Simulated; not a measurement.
A starting guess for N:

```yaml
crystal:
  lattice:
    - [-1.23856, 1.23856, 1.23856]
    - [1.23856, -1.23856, 1.23856]
    - [1.23856, 1.23856, -1.23856]
  atoms:
    - { symbol: N, position: [0.00000, 0.00000, 0.00000] }
```

Q: What pressure does PBE (plane waves, PAW) find here?

A: -7.7 GPa.

Q: Cell and atoms are relaxed under the start's symmetry. What changes?

A: The volume shrinks by 4.7 % and the energy changes by -9 meV/atom; space group Im-3m. Structure at the end of this first relaxation, on a coarse k-mesh:
```yaml
crystal:
  lattice:
    - [-1.21888, 1.21888, 1.21888]
    - [1.21888, -1.21888, 1.21888]
    - [1.21888, 1.21888, -1.21888]
  atoms:
    - { symbol: N, position: [0.00000, 0.00000, 0.00000] }
```

The cell is a constructed one: a structure type filled with these elements; neither database checked (COD, Materials Project) lists it. It is not the usual solid phase (space group No. 205). The PBE relaxation kept the symmetry of its start; whether a distortion lowers the energy is not shown. The substance is a gas or liquid at ambient conditions.

Potentials: the later of the program's two PAW sets.
